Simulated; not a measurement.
Input file for the program:

Input:
```yaml
crystal:
  lattice:
    - [4.3713324756, 2.7898389755, 0.0]
    - [-4.3713324756, 2.7898389755, 0.0]
    - [-2.417662404, 0.0, 4.408325134]
  atoms:
    - { symbol: B, position: [0.4917482714, 0.5082517286, 0.8383581815] }
    - { symbol: B, position: [0.5020034057, 0.1761457234, 0.4839692877] }
    - { symbol: B, position: [0.8238542766, 0.4979965943, 0.4839692877] }
    - { symbol: B, position: [0.4940853237, 0.8309179792, 0.5054366826] }
    - { symbol: B, position: [0.1690820208, 0.5059146763, 0.5054366826] }
    - { symbol: B, position: [0.307053084, 0.692946916, 0.1808398905] }
    - { symbol: B, position: [0.6895978574, 0.3104021426, 0.8119348825] }
    - { symbol: B, position: [0.3028642878, 0.1881569863, 0.6950642171] }
    - { symbol: B, position: [0.8118430137, 0.6971357122, 0.6950642171] }
    - { symbol: B, position: [0.6961956002, 0.8175033519, 0.2988028979] }
    - { symbol: B, position: [0.1824966481, 0.3038043998, 0.2988028979] }
    - { symbol: B, position: [0.0003984671, 0.9996015329, 0.9878734909] }
    - { symbol: C, position: [0.5033084831, 0.4966915169, 0.1756369425] }
    - { symbol: C, position: [0.1256103808, 0.8743896192, 0.8812931872] }
    - { symbol: C, position: [0.8785088793, 0.1214911207, 0.1035972538] }
kpoints:
  mp_grid: { grid: [6, 6, 6] }
  band_path:
    path:
      - [[0.0, 0.0, 0.0], [0.382456516, 0.382456516, 0.0]]  # Γ-C
      - [[-0.382456516, 0.617543484, 0.0], [-0.5, 0.5, 0.0], [0.0, 0.0, 0.0], [-0.5, 0.5, 0.5], [-0.2717016387, 0.7282983613, 0.5]]  # C_2-Y_2-Γ-M_2-D
      - [[0.2717016387, 0.2717016387, 0.5], [0.0, 0.0, 0.5], [0.0, 0.0, 0.0]]  # D_2-A-Γ
      - [[0.0, 0.5, 0.5], [0.0, 0.0, 0.0], [0.0, 0.5, 0.0]]  # L_2-Γ-V_2
      - [VBM, CBM]
    npoints: 7
basis: { xc_grid: 2 }
hamiltonian:
  xc: pbesol
  pseudopotentials: { kind: paw }
scf:
  n_extra_bands: 30
  convergence: { dr2_threshold: 0.0000000001 }
  occupations: { method: fixed }
checkpoint: { write: static.run }
output:
  forces: true
  stress: true
  eigenvalues: true
  cutoff_correction: 700 eV
  dos:
    e_range: [-15.0, 12.0]
    de: 0.05
    nscf_kmesh: { grid: [9, 9, 10] }
    projected: { site_lists: { cell: [B, C] } }
```

Output (shortened):

```
Pseudopotential: B, paw, valence charge 3
Pseudopotential: C, paw, valence charge 4
Functional definition: PBEsol
Crystal: 15 atoms, lattice volume = 107.522 Å³
Basis set: ecut = 420 eV, 2125 PW (Γ), exchange–correlation on 72×72×72 points (8 copies of the dense FFT grid, shifted against one another)
Bands: 54, of which v1, the nominal top of the filled ones, is band 24 counted from 1 (23 counted from 0)
Symmetry: 2 space group operations
Space group: Cm (ITA 8), of the structure as read, at distance tolerance 4.8e-5 Å
k-points: 68 of 216 (time reversal used)
SCF iter   1: F=—  HF=-2573.664434 eV  |F-HF|=—  |Δ(HF+E_count)|=         —  Δρ=7.04e-3  dr2=8.22e-2  ethr=1.77e-3  ⟨swp⟩=5.0  Hψ=13185  notcnv=0  defer=1894
preconditioner: auto → Resta (q_TF=auto, 2.385 Å⁻¹)
SCF iter   2: F=—  HF=-2573.645069 eV  |F-HF|=—  |Δ(HF+E_count)|=   1.94e-2  Δρ=3.17e-3  dr2=1.08e-2  ethr=1.71e-4  ⟨swp⟩=2.0  Hψ=4414  notcnv=0  defer=1902
SCF iter   3: F=—  HF=-2573.643172 eV  |F-HF|=—  |Δ(HF+E_count)|=   1.90e-3  Δρ=8.70e-4  dr2=5.42e-4  ethr=2.24e-5  ⟨swp⟩=2.5  Hψ=3483  notcnv=0  defer=1904
SCF iter   4: F=—  HF=-2573.643209 eV  |F-HF|=—  |Δ(HF+E_count)|=   3.64e-5  Δρ=1.88e-4  dr2=3.90e-5  ethr=1.13e-6  ⟨swp⟩=2.6  Hψ=3742  notcnv=0  defer=1875
SCF iter   5: F=—  HF=-2573.643210 eV  |F-HF|=—  |Δ(HF+E_count)|=   1.62e-6  Δρ=4.83e-5  dr2=1.98e-6  ethr=8.12e-8  ⟨swp⟩=2.0  Hψ=3597  notcnv=0  defer=1657
SCF iter   6: F=—  HF=-2573.643210 eV  |F-HF|=—  |Δ(HF+E_count)|=   1.79e-7  Δρ=1.29e-5  dr2=1.58e-7  ethr=4.13e-9  ⟨swp⟩=2.0  Hψ=3291  notcnv=0  defer=1643
SCF iter   7: F=—  HF=-2573.643211 eV  |F-HF|=—  |Δ(HF+E_count)|=   5.53e-8  Δρ=2.52e-6  dr2=6.00e-9  ethr=3.28e-10  ⟨swp⟩=2.0  Hψ=3585  notcnv=0  defer=1643
SCF iter   8: F=—  HF=-2573.643211 eV  |F-HF|=—  |Δ(HF+E_count)|=   2.37e-9  Δρ=6.78e-7  dr2=4.67e-10  ethr=1.25e-11  ⟨swp⟩=2.0  Hψ=3606  notcnv=0  defer=1643
SCF iter   9: F=-2573.643211 eV  HF=-2573.643211 eV  |F-HF|=0.00e0  |Δ(HF+E_count)|=  1.15e-10  Δρ=1.22e-7  dr2=1.53e-11  ethr=1.00e-12  ⟨swp⟩=12.1  Hψ=23080  notcnv=0
SCF 1 converged in 9 iterations: F = -2573.643211 eV  dr2 = 1.53e-11
NSCF: frozen V_eff on 68 k-points
NSCF: frozen V_eff on 68 k-points
NSCF: frozen V_eff on 68 k-points
NSCF: frozen V_eff on 68 k-points
NSCF: frozen V_eff on 68 k-points
NSCF: frozen V_eff on 59 k-points
NSCF: frozen V_eff on 30 k-points
NSCF: frozen V_eff on 17 k-points
NSCF: frozen V_eff on 10 k-points
NSCF: frozen V_eff on 10 k-points
NSCF: frozen V_eff on 75 k-points
NSCF: frozen V_eff on 230 k-points
SCF converged after 9 iterations
Free energy (F): -2573.643211 eV
Harris-Foulkes:  -2573.643211 eV  (|F-HF|=0.00e0)
Internal energy: -2573.643211 eV  (E = F + TS)
E sigma→0 (E₀):  -2573.643211 eV
Estimated correction to a cutoff of 700 eV: -0.031008 eV
Fermi energy:    8.314402 eV
--- Per-component energies (eV) ---
  E_band       = 104.179218
  E_kinetic    = 871.543741
  E_local      = -667.725080  (includes V_loc(G=0)·N_el)
  E_nonlocal   = 219.531666
  E_hartree    = 188.003984
  E_xc         = -532.125610
  E_vxc        = -641.840736  (∫ρ·V_xc dr)
  E_paw        = -1192.241305  (= ΣΔE_a)
  E_vpaw       = -53.338332  (= ΣTr[D̂ρ^β])
  E_aug_tail   = -0.000010  (compensation charges beyond the density's cutoff)
  E_ewald      = -1460.870429
  E_core_change = 0.239833  (= ΣΔE_core)
  E_smearing   =  0.000000  (= −TS)
  E_closure    =  0.000000  (closes the sum)
  Σ components = -2573.643211   (vs F -2573.643211, Δ=0.00e0)
  [band-id]    e_kinetic+e_local+e_nonlocal+2·e_hartree+e_vxc+e_vpaw+e_augmentation_tail = 104.179217   (vs E_band 104.179218, Δ=-9.67e-7)
--- Forces (eV/Å), atoms counted from 1 ---
  atom   1  B      0.00011171     0.00000000    -0.00013277
  atom   2  B     -0.00017709     0.00004066    -0.00000709
  atom   3  B     -0.00017709    -0.00004066    -0.00000709
  atom   4  B     -0.00002970    -0.00001099     0.00014299
  atom   5  B     -0.00002970     0.00001099     0.00014299
  atom   6  B      0.00003623     0.00000000     0.00001199
  atom   7  B      0.00011463     0.00000000    -0.00004249
  atom   8  B      0.00015943    -0.00010094     0.00000684
  atom   9  B      0.00015943     0.00010094     0.00000684
  atom  10  B      0.00006788    -0.00013134    -0.00000630
  atom  11  B      0.00006788     0.00013134    -0.00000630
  atom  12  B      0.00056088     0.00000000    -0.00009542
  atom  13  C      0.00057288     0.00000000     0.00030518
  atom  14  C     -0.00051152     0.00000000     0.00013250
  atom  15  C     -0.00092682     0.00000000    -0.00044934
  max |Σ_I F_I| component: 2.56e-6 eV/Å
--- Stress (GPa, compression-positive) ---
       -0.006709       0.000000       0.004499
        0.000000       0.004469       0.000000
        0.004499       0.000000       0.000681
  P = ⅓ Tr σ = -0.0005 GPa (-0.005 kbar)
--- Band table (eV; the first three rows and the last of 68) ---
  k-point 0: bands = ["-7.9008", "-4.7155", "-3.7302", "-2.7313", "-2.1163", "-1.6798", "-0.3056", "0.4169", "0.8096", "1.4829", "1.5321", "2.4136", "2.5677", "2.6772", "2.8656", "5.1644", "5.6103", "6.0683", "6.5492", "6.7858", "7.2905", "7.3188", "7.5899", …
  k-point 1: bands = ["-7.7822", "-4.9443", "-3.8431", "-2.9355", "-2.1313", "-1.6833", "0.1377", "0.6296", "0.9474", "1.0126", "1.5196", "1.8947", "3.3212", "3.3730", "3.5906", "4.6404", "5.1614", "5.9254", "6.3642", "6.7266", "7.1225", "7.3053", "7.4419", …
  k-point 2: bands = ["-7.4691", "-5.5238", "-3.9852", "-3.2089", "-2.1451", "-1.5666", "0.1666", "0.2988", "1.3663", "1.4000", "1.9493", "2.7399", "3.0522", "3.8325", "4.2260", "4.8239", "4.8990", "5.6821", "5.8467", "6.0631", "6.8096", "7.2211", "7.2338", …
  k-point 67: bands = ["-7.2419", "-5.3767", "-4.2117", "-3.3794", "-2.3425", "-2.1497", "-0.6115", "-0.3553", "1.3830", "2.2077", "2.5234", "3.1573", "3.4741", "4.5607", "4.6108", "5.3406", "5.4197", "5.6046", "6.0741", "6.7416", "7.0984", "7.2466", …
```

Cost: around 5 core-minutes (rough) on shared cores.

The workflow started from a Materials Project entry (that database holds measured and hypothetical structures alike); the Crystallography Open Database copy checked does not list it. Whether it is the stable phase at ambient conditions was not checked. The PBEsol relaxation kept the symmetry of its start; phonons on a q-mesh show no instability.

Potentials: the later of the program's two PAW sets.

The program is a plane-wave DFT code.
